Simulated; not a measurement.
MgS:
```
MgS
1.0
    0.00000     2.59096     2.59096
    2.59096     0.00000     2.59096
    2.59096     2.59096     0.00000
Mg S
1 1
Direct
  0.50000   0.50000   0.50000
  0.00000   0.00000   0.00000
```

Tensor components refer to the Cartesian frame of this cell.

Problem. Give the high-frequency dielectric tensor and the Born effective charge tensors of the independent atoms from DFPT, PBEsol in a plane-wave PAW code.

Solution. 
ε∞:
```
5.53  0.00  0.00
0.00  5.53  0.00
0.00  0.00  5.53
```
Z* of atom 1 (Mg), rows: field, columns: displacement, in e:
```
2.31  0.00  0.00
0.00  2.31  0.00
0.00  0.00  2.31
```
Z* of atom 2 (S), rows: field, columns: displacement, in e:
```
-2.31   0.00   0.00
 0.00  -2.31   0.00
 0.00   0.00  -2.31
```

Space group Fm-3m (rock salt). The cell was relaxed with PBEsol under the symmetry of its start; phonons on a q-mesh show no instability.

Potentials: the later of the program's two PAW sets.
